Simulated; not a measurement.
Here is the system:

NiSb:
```cif
data_NiSb
_chemical_formula_sum 'Ni1 Sb1'
_space_group_name_H-M_alt 'P 1'
_space_group_IT_number 1
_cell_length_a 3.21223
_cell_length_b 3.21223
_cell_length_c 3.21223
_cell_angle_alpha 90.000
_cell_angle_beta 90.000
_cell_angle_gamma 90.000
loop_
_space_group_symop_operation_xyz
  'x, y, z'
loop_
_atom_site_label
_atom_site_type_symbol
_atom_site_fract_x
_atom_site_fract_y
_atom_site_fract_z
_atom_site_occupancy
Ni1 Ni 0.00000 0.00000 0.00000 1
Sb1 Sb 0.50000 0.50000 0.50000 1
```

This is the PBEsol-relaxed structure.

Task: All from the unnamed program at the PBEsol level (PAW), unless another level is named. Give the electronic character.

Result: metallic (no gap).

Task: And the formation energy from the elements (no fitted shifts)?

Result: 0.10 eV/atom.

Task: What about the density of states at the Fermi level?

Result: 0.51 states/eV per atom (mean over ±0.08 eV).

Task: Give the gap with spin–orbit coupling.

Result: none (metallic).

Space group Pm-3m (CsCl type). A made-up cell: these elements were put on the sites of a structure type; neither database checked (COD, Materials Project) lists it. COD files the formula under space group No. 194, so this cell is another polymorph or a model. Whether it is the stable phase at ambient conditions was not checked. The PBEsol relaxation kept the symmetry of its start; of distortions, only those at the zone centre were tested. The workflow began spin-polarised and lost its moments. The references are the lowest solids computed at this level, not always the standard phases. Scalar-relativistic: spin–orbit coupling is off unless named, which matters more the heavier the elements.

Potentials: the earlier of the program's two PAW sets. The files were generated under PBE; for other functionals the program regenerates the frozen cores, and for LDA and PBEsol the local potential too.
